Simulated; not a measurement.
According to the unnamed program at the LDA level (PAW), Li in the fcc (Cu type) structure (Fm-3m) relaxes to a = 4.234 Å. Li has 12 nearest neighbours from 2.99 Å (cuboctahedral).

Electronic character: metallic (no gap).

An equation-of-state fit gives a bulk modulus of 14.9 GPa. The relaxed-ion elastic constants in GPa are C11 = 17.7, C12 = 13.6, C44 = 10.9. The elastic constants imply a Debye temperature near 383 K.

The first step of the workflow began from a Materials Project structure, measured or hypothetical; the Crystallography Open Database files this formula in space group No. 225, but the cells were not matched. It is not the phase usual at ambient conditions (space group No. 229). The LDA relaxation kept the symmetry of its start; whether a distortion lowers the energy is not shown. As this level gives no gap, shear constants depend on the k-mesh and smearing (Fermi–Dirac, 0.1 eV here).

Potentials: the earlier of the program's two PAW sets. The files were generated under PBE; for other functionals the program regenerates the frozen cores, and for LDA and PBEsol the local potential too.
